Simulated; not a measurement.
hypothetical Ga (diamond)

```
Ga
1.0
    0.00000     2.87896     2.87896
    2.87896     0.00000     2.87896
    2.87896     2.87896     0.00000
Ga
2
Direct
  0.75000   0.75000   0.75000
  0.50000   0.50000   0.50000
```

The slice is a {100} plane (indices of the conventional cell) through the point (0.750, 0.750, 0.750) (fractional), spanned by u = [100] and v = [0 1 -1] in vectors of this cell: u (4.07 Å) and v (4.07 Å, at 90° to u). It covers one period; positions are fractions (u, v).

Calculation: PBEsol (plane waves to 420 eV, PAW, scalar-relativistic). k mesh 14×14×14. Inside the PAW spheres the values are not all-electron values, and peaks at nuclei hang on which shells count as valence. Ga was placed on the diamond prototype; in this space group it isn't among the measured cells at hand, so it is a hypothetical phase, unless it forms under other conditions. Ga was relaxed with its symmetry unable to fall.

**Question.** Sketch the electron localisation function (ELF) on this plane as a map.

**Answer.** 
```
|xxxx-+**%@@@%###%@@@%**+-xxx|
|xxx.=+*#%@@%%###%%@@%#*+=.xx|
|xx.-+**#%@%%#***#%%@%#**+-.x|
|:-=+***#%%%#*****#%%%#***+=-|
|+++***#%%%#*+++++*#%%%#***++|
|*****#%%#*++=====++*#%%#****|
|**###%%#*+=---:---=+*#%%###*|
|%%%%%%#*+=-:::::::-=+*#%%%%%|
|@@@@%%*+=-:.......:-=+*%%@@@|
|@@@%%#+=-:..     ..:-=+#%%@@|
|@@%%#*+-:..       ..:-+*#%%@|
|%%%#*+=-:.         .:-=+*#%%|
|###**+=-:.         .:-=+**##|
|###**+=::.         .::=+**##|
|###**+=-:.         .:-=+**##|
|%%%#*+=-:.         .:-=+*#%%|
|@@%%#*+-:..       ..:-+*#%%@|
|@@@%%#+=-:..     ..:-=+#%%@@|
|@@@@%%*+=-:.......:-=+*%%@@@|
|%%%%%%#*+=-:::::::-=+*#%%%%%|
|**###%%#*+=---:---=+*#%%###*|
|*****#%%#*++=====++*#%%#****|
|+++***#%%%#*+++++*#%%%#***++|
|:-=+***#%%%#*****#%%%#***+=-|
|xx.-+**#%@%%#***#%%@%#**+-.x|
|xxx.=+*#%@@%%###%%@@%#*+=.xx|
|xxxx-+**%@@@%###%@@@%**+-xxx|
|xxxx:+**%@@@%###%@@@%**+:xxx|
```
Scale: ten equal steps from 0.03 (start of ' ') to 0.46 (end of '@'), in the order ' .:-=+*#%@'. Values: electron localisation function (ELF). The map has 28 points along u (one character each, u = 0 at the left) and 28 along v (v = 0 in the bottom row). Points within 0.5 Å of a nucleus are blanked (x), as the pseudised field means little there.
